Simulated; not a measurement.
In DFT-r²SCAN with PAW potentials, C in the hexagonal phase (P6_3/mmc; C on 4e, C on 4f) relaxes to a = 2.510 Å, c = 8.280 Å. C on 4e has 4 nearest neighbours from 1.54 Å (tetrahedral); C on 4f has 4 nearest neighbours from 1.54 Å (tetrahedral).

It is gapped at this level: 4.80 eV (indirect). The valence maximum lies at Γ and the conduction minimum on the Γ–M line, 82 % of the way from Γ (6 equivalent valleys). The screened hybrid HSE06 puts the gap at 5.73 eV. The electron mass is 0.20, 1.6, 2.0 mₑ (principal values).

The bulk modulus is 450 GPa. The relaxed-ion elastic constants in GPa are C11 = 1220, C12 = 93.4, C13 = 32.2, C33 = 1290, C44 = 505. The elastic constants imply a Debye temperature near 2280 K. Perturbation theory gives ε∞ = 5.68 (xx = yy), 5.91 (zz). The phonon dispersion is stable (no imaginary branch). The highest mode at Γ lies at 1336 cm⁻¹.

The first step of the workflow began from a Materials Project structure, measured or hypothetical. Its sites differ from those of the usual phase in this space group: another stacking or structure type. The cell was relaxed with r²SCAN under the symmetry of its start.

Potentials: the earlier of the program's two PAW sets. The files were generated under PBE; for other functionals the program regenerates the frozen cores, and for LDA and PBEsol the local potential too.
